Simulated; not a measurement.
Problem. SiNi$_{2}$ in space group Pnma (No. 62; Si on 4c, Ni on 4c, Ni on 4c) is relaxed with DFT-PBE with PAW potentials. What lattice parameters of the conventional cell result?

Solution. a = 5.030 Å, b = 3.729 Å, c = 7.070 Å.

Problem. Give the free coordinates with the occupied sites.

Solution. In one choice of origin and axes:

| atom | site | symmetry | x | y | z |
|---|---|---|---|---|---|
| Si | 4c | .m. | 0.2134 | 0.7500 | 0.1147 |
| Ni | 4c | .m. | 0.4595 | 0.2500 | 0.2964 |
| Ni | 4c | .m. | 0.1691 | 0.7500 | 0.4397 |

Problem. Is it a metal or does it have a gap at this level?

Solution. No gap at this level.

The cell was relaxed with PBE under the symmetry of its start. The run is not spin-polarised.

Potentials: the earlier of the program's two PAW sets.
